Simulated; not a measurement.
## Screening candidate structures of Sb5S2

All numbers below come from an electronic-structure code, DFT PBE, scalar-relativistic, plane waves, PAW. Each cell gets a short relaxation within its symmetry: 420 eV, a coarse mesh through Γ, smearing of 0.2 eV, at most 16 steps to 0.08 eV/Å and 0.8 GPa. No spin polarisation. Energies are free energies per atom, good to about 0.1 eV/atom between metallic cells, end volumes are rough, and groups of ends are read at 0.1 Å.

The candidates are structure types from databases with the species swapped, cells proposed by chemical analogy and random cells on Wyckoff sites, with guessed sizes.

| # | made from | sites | V start (Å³/atom) |
| --- | --- | --- | --- |
| 1 | random sites (C2/m) | Sb 4h, 4i, 2a; S 4g | 30.4 |
| 2 | Ga2Te5 cell (I4/m) | Sb 8h, 2a; S 4d | 30.8 |
| 3 | random sites (P6/mmm) | Sb 3f, 2d; S 1b, 1a | 33.5 |
| 4 | random sites (R-3m) | Sb 9e, 6c; S 3b, 3a | 27.5 |
| 5 | random sites (P6mm) | Sb 1a, 3c, 1a; S 2b | 34.0 |
| 6 | proposed by analogy (R-3m) | Sb 6c, 6c, 3a; S 6c | 26.9 |
| 7 | random sites (P-62m) | Sb 3f, 2c; S 2e | 27.2 |
| 8 | random sites (P6/mmm) | Sb 3g, 2c; S 1b, 1a | 34.7 |
| 9 | random sites (R-3m) | Sb 9e, 6c; S 6c | 29.2 |
| 10 | random sites (F-43m) | Sb 4b, 16e; S 4d, 4c | 33.8 |
| 11 | random sites (R3) | Sb 3a, 9b, 3a; S 3a, 3a | 33.8 |
| 12 | random sites (P6/mmm) | Sb 4h, 1a; S 2d | 34.1 |
| 13 | random sites (Immm) | Sb 4i, 4h, 2a; S 2b, 2d | 34.2 |
| 14 | random sites (I4/mmm) | Sb 8j, 2b; S 4d | 31.4 |
| 15 | proposed by analogy (R-3m) | Sb 3a, 6c, 6c; S 6c | 26.9 |
| 16 | random sites (P6mm) | Sb 3c, 2b; S 2b | 31.9 |
| 17 | random sites (R-3m) | Sb 9e, 3a, 3b; S 6c | 33.3 |
| 18 | random sites (P2/m) | Sb 4o, 1d; S 2n | 30.1 |
| 19 | random sites (R-3m) | Sb 9d, 3b, 3a; S 6c | 33.2 |
| 20 | Rb2Te5 cell (C2/m) | Sb 2a, 8j; S 4i | 30.8 |
| 21 | proposed by analogy (P2_1/m) | Sb 2e, 2e, 2e, 2e, 2e; S 2e, 2e | 26.9 |
| 22 | Ta2O5 cell (C2) | Sb 4c, 4c, 2b; S 4c | 24.5 |
| 23 | random sites (P-6m2) | Sb 3k, 1d, 1e; S 2g | 33.2 |
| 24 | proposed by analogy (P4/mbm) | Sb 8i, 2d; S 4h | 26.9 |
| 25 | random sites (Pmmm) | Sb 2s, 2n, 1f; S 1h, 1e | 27.0 |
| 26 | random sites (P4/mmm) | Sb 1c, 4j; S 1a, 1d | 27.1 |

**Question.** Rank the ends, and say which starts fall together.

**Answer.** The lowest end has space group R-3m (No. 166) and 27.8 Å³/atom; only candidate 15 reaches it. The lowest start before relaxing, candidate 21, ends close behind. 1 other end lies within 0.1 eV/atom of it, so the top isn't resolved yet.

```csv
#,E start (eV/atom),E end (eV/atom),end group,V end (Å³/atom),finished,same end as
15,0.24,0.00,R-3m,27.8,yes,-
21,0.14,0.06,P2_1/m,27.6,yes,-
17,0.96,0.11,R-3m,28.1,yes,-
19,1.78,0.11,R-3m,28.3,yes,17
22,0.59,0.12,C2,28.7,yes,-
6,0.19,0.12,R-3m,28.7,yes,-
20,0.76,0.13,C2/m,29.5,yes,-
11,5.02,0.18,R3,34.0,stopped early,-
2,0.33,0.20,I4/m,27.0,yes,-
24,0.42,0.26,P4/mbm,27.2,yes,-
16,3.87,0.29,P6mm,36.1,yes,-
18,1.68,0.33,P2/m,29.1,yes,-
25,0.81,0.37,Pmmm,27.3,yes,-
1,1.86,0.40,C2/m,33.1,yes,-
12,0.57,0.40,P6/mmm,30.8,yes,-
9,1.17,0.41,R-3m,31.9,yes,-
4,0.82,0.43,R-3m,26.1,yes,-
3,0.82,0.45,P6/mmm,25.6,yes,-
8,0.85,0.45,P6/mmm,25.6,yes,3
7,3.59,0.47,P-62m,47.8,yes,-
13,8.33,0.50,Immm,34.6,yes,-
23,1.33,0.54,P-6m2,34.3,yes,-
5,2.01,0.54,P6mm,31.6,stopped early,-
14,1.76,0.60,I4/mmm,50.5,stopped early,-
26,7.17,0.93,P4/mmm,44.4,yes,-
10,3.06,1.05,F-43m,37.4,yes,-
```

Energies count from the lowest end; groups are read at 0.1 Å. Cells stopped early, at the step cap or the time limit, are upper bounds. Ends are matched loosely, so a merged end can be a slightly distorted copy, and ends listed apart can be strained forms of one structure.

These runs have no spin–orbit coupling, which can matter for Sb. The runs shown took about 22 CPU minutes on Intel(R) Xeon(R) 6975P-C (Granite Rapids), a shared host. Some candidate types were left out of the draw beforehand, so a known form may be missing.
